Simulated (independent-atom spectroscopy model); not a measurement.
# X-ray reflectivity of ZnSe / LiF / Ta / C / SiO₂

Calculated: specular X-ray reflectivity by Parratt recursion with Névot-Croce roughness and Henke factors; no beam divergence or background; θ is the grazing angle of incidence, not 2θ. Photon energy 17479.3 eV; layers from the top.

```
layer  density (g/cm³)  thickness (nm)  roughness of its top (nm)
 ZnSe             5.05            10.1                       0.32
  LiF             2.33            18.4                       0.81
   Ta            14.62            10.3                       0.63
    C             1.93            13.1                       0.33
 SiO₂              2.2       substrate                       0.89
```

```csv
θ (°),log₁₀ R
0.06,-0.02
0.07,-0.03
0.08,-0.04
0.09,-0.05
0.1,-0.06
0.11,-0.09
0.12,-0.47
0.13,-0.06
0.14,-0.08
0.15,-0.13
0.16,-0.26
0.17,-0.60
0.18,-0.22
0.19,-0.15
0.2,-0.20
0.21,-0.31
0.22,-0.46
0.23,-0.48
0.24,-0.47
0.25,-0.59
0.26,-0.89
0.27,-1.28
0.28,-1.43
0.29,-1.59
0.3,-1.88
0.31,-1.76
0.32,-1.56
0.33,-1.59
0.34,-1.88
0.35,-2.00
0.36,-1.67
0.37,-1.48
0.38,-1.51
0.39,-1.73
0.4,-2.10
0.41,-2.33
0.42,-2.29
0.43,-2.39
0.44,-2.85
0.45,-3.82
```

The reflectivity stays below one half from 0.21° on. Away from its ends the grid shows 5 minima deeper than 0.02 in log₁₀ R, and log₁₀ R is -3.8 at 0.45°. Above the critical angle this step would barely resolve the fastest fringes.
